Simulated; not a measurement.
NaGa4:
```xyz
5
Lattice="-2.1373 2.1373 5.6688 2.1373 -2.1373 5.6688 2.1373 2.1373 -5.6688" Properties=species:S:1:pos:R:3 pbc="T T T"
Na     0.0000     0.0000     0.0000
Ga     0.0000     2.1373     2.8344
Ga     2.1373     0.0000     2.8344
Ga     0.0000     0.0000     4.4144
Ga     0.0000     0.0000     6.9232
```

Relaxed with PBE (plane waves, PAW). Indices refer to the conventional cell of I4/mmm, a = 4.2746 Å, b = 4.2746 Å, c = 11.3376 Å, α = 90.00°, β = 90.00°, γ = 90.00°.

Q: Simulate the powder diffraction pattern (neutron, λ = 1.5401 Å; lines above 1 %) up to 2θ = 90°.

A: Simulated powder pattern, neutron, λ = 1.5401 Å (kinematic, ideal powder, no thermal factors, coherent scattering alone; the 30 strongest lines at most, above 1 %, up to 2θ = 90°):

```tsv
2θ (°)	d (Å)	I/Imax (%)	hkl
15.61	5.669	17	(002)
22.20	4.000	29	(101)
29.52	3.023	1.9	(110)
31.56	2.831	30	(103)
33.56	2.667	100	(112)
42.24	2.137	82	(200)
43.73	2.068	86	(114)
45.22	2.003	41	(105)
45.29	2.000	9.3	(202)
48.10	1.890	10	(006)
48.22	1.885	14	(211)
53.65	1.707	2.1	(204)
53.67	1.706	24	(213)
57.45	1.602	10	(116)
61.26	1.511	44	(220)
63.59	1.462	47	(215)
63.65	1.460	5.4	(222)
65.83	1.417	16	(008)
65.91	1.416	25	(206)
66.01	1.414	4.2	(301)
70.56	1.333	7.9	(303)
71.70	1.315	57	(312)
78.27	1.220	72	(314)
79.18	1.208	7.0	(109)
79.33	1.206	18	(305)
81.38	1.181	49	(208)
81.45	1.180	19	(226)
81.55	1.179	6.5	(321)
85.80	1.131	13	(323)
88.92	1.099	12	(316)
```

The workflow started from a Materials Project entry (that database holds measured and hypothetical structures alike); the Crystallography Open Database files this formula in space group No. 139, but the cells were not matched. Whether it is the stable phase at ambient conditions was not checked. The PBE relaxation kept the symmetry of its start; its stability against distortions is not shown here. Axis ratios of metals converge slowly with the k-mesh, so a and c are less sure than the volume.

Potentials: the later of the program's two PAW sets.
